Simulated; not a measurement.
TiBr$_{3}$:
```xyz
8
Lattice="3.1548 1.8214 6.2990 -3.1548 1.8214 6.2990 0.0000 -3.6428 6.2990" Properties=species:S:1:pos:R:3 pbc="T T T"
Br     0.9903    -1.8232    11.0895
Br    -2.0741     0.0540    11.0895
Br     1.0838     1.7692    11.0895
Br    -0.9903     1.8232     7.8077
Br     2.0741    -0.0540     7.8077
Br    -1.0838    -1.7692     7.8077
Ti     0.0000     0.0000    12.5976
Ti     0.0000     0.0000     6.2996
```

Relaxed with r²SCAN+D4. Special points in fractions of this cell's reciprocal vectors: Γ (0.000, 0.000, 0.000); T (0.500, 0.500, 0.500); H2 (0.778, 0.222, 0.500); H0 (0.500, -0.222, 0.222); L (0.500, 0.000, 0.000); S0 (0.361, -0.361, 0.000); S2 (0.639, 0.000, 0.361); F (0.500, 0.000, 0.500).

List the band energies nearest the Fermi level at these points for the unnamed program at the r²SCAN+D4 level (PAW).

In eV from the Fermi level; about four levels below and three above (degenerate sets whole), none deeper than 8.9 eV; points with the same levels are listed once.

| k | below | above |
|---|---|---|
| Γ | -2.86 -2.86 -2.69 -2.41 -2.41 | 0.16 0.16 0.17 |
| T | -3.00 -3.00 -2.50 -2.50 | 0.18 0.18 0.35 |
| H2 | -2.96 -2.88 -0.07 -0.03 | 0.12 0.43 0.68 |
| L | -2.96 -2.67 -0.17 -0.07 | 0.35 0.42 0.60 |
| S0 | -2.93 -2.86 -0.10 -0.03 | 0.09 0.42 0.67 |
| F | -3.06 -2.69 -0.07 -0.03 | 0.27 0.38 0.63 |

Space group R-3. The workflow started from an entry of the Crystallography Open Database (COD), which files this formula under 2 space groups. Its standing as an ambient phase is unchecked. The cell was relaxed with r²SCAN+D4 under the symmetry of its start; its stability against distortions is not shown here. The run is not spin-polarised, though Ti³⁺ has one d electron: the partly filled d bands at the Fermi level belong to this state without moments, and a spin-polarised run could split them and open a gap. Scalar-relativistic: spin–orbit coupling is off unless named, which matters more the heavier the elements.

Potentials: the later of the program's two PAW sets.
